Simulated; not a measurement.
Sr$_{3}$SbN (anti-perovskite, Pm-3m) under volume change, plane-wave PAW PBEsol, scaled uniformly.

| V (Å³/atom) | E − E(relaxed) (meV/atom) | P (GPa) | gap on the k-mesh (eV) |
|---|---|---|---|
| 24.595 | … | … | … |
| 25.406 | 17.0 | 3.55 | 0.04 |
| 26.217 | … | … | … |
| 27.028 | 0.0 | 0.00 | 0.18 |
| 27.839 | 3.6 | -1.40 | 0.24 |
| 28.649 | 13.8 | -2.59 | 0.29 |
| 29.460 | 29.6 | -3.61 | 0.34 |

**Question.** Some entries are withheld; supply them.

**Answer.** 
- 24.595, E − E(relaxed) (meV/atom): 40.4
- 24.595, P (GPa): 5.74
- 24.595, gap on the k-mesh (eV): 0.00
- 26.217, E − E(relaxed) (meV/atom): 4.0
- 26.217, P (GPa): 1.64
- 26.217, gap on the k-mesh (eV): 0.11

**Question.** What does a third-order Birch–Murnaghan fit give for V₀, B₀ and B′?

**Answer.** V₀ = 27.03 Å³/atom, B₀ = 50.2 GPa, B′ = 4.1.

The workflow started from a Materials Project entry (that database holds measured and hypothetical structures alike); the Crystallography Open Database copy checked does not list it. Whether it is the stable phase at ambient conditions was not checked. Symmetry was held in the PBEsol relaxation; whether a distortion lowers the energy is not shown. Spin–orbit coupling is left out wherever it is not named.

Potentials: the later of the program's two PAW sets.
